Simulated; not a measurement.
Al₃NiW and its competing phases

The calculation used DFT PBE, scalar-relativistic, plane waves, PAW. Settings: cutoff 420 eV, Γ-centred meshes spaced at most about 0.3 Å⁻¹, and about 0.25 Å⁻¹ or finer for metals (2π included), Gaussian smearing. No spin polarisation.

The zero of energy is the elements' standard structures at the same level; no fitted shifts are applied.

All energies are static (0 K, no zero-point motion). These runs have no spin–orbit coupling, which can matter for W.

The competitors are the elements and 11 reference phases of this chemical system (from databases or known types, among them Al2W, Al3Ni, Al3Ni2, Al3Ni5, Al4Ni3, Al4W, Al5W, AlNi), relaxed at the same level; some compounds that the Crystallography Open Database lists aren't among them, so the margin is a lower bound.

The candidate was reached from: LaVO3 type (Pm-3m).

```
Al Ni W
1.0
     4.34804    0.00000    0.00000
     0.00000    4.34804    0.00000
     0.00000    0.00000    4.34804
Al Ni W
3 1 1
Direct
  0.50000 0.50000 0.00000
  0.00000 0.50000 0.50000
  0.50000 0.00000 0.50000
  0.50000 0.50000 0.50000
  0.00000 0.00000 0.00000
```

The lowest competing mixture at this composition:

```json
{"phase": "W", "space group": "-", "source": "element", "share of atoms": "0.1400", "ΔE_f (eV/atom)": "0.000"}
{"phase": "Al3Ni2", "space group": "P-3m1 (No. 164)", "source": "Materials Project", "share of atoms": "0.5000", "ΔE_f (eV/atom)": "-0.612"}
{"phase": "Al5W", "space group": "P6_322 (No. 182)", "source": "Materials Project", "share of atoms": "0.3600", "ΔE_f (eV/atom)": "-0.154"}
```

Question: What are the hull's energy here, the candidate's formation energy and its margin?

Answer: The hull lies at -0.361 eV/atom, the weighted sum of the last column. The candidate has 0.606 eV/atom, which is at least 0.97 eV/atom above it. The candidate matches no cell in the subsets of the Crystallography Open Database and the Materials Project at hand. A phase this far over the hull is unlikely to be made. It has the antiperovskite type.
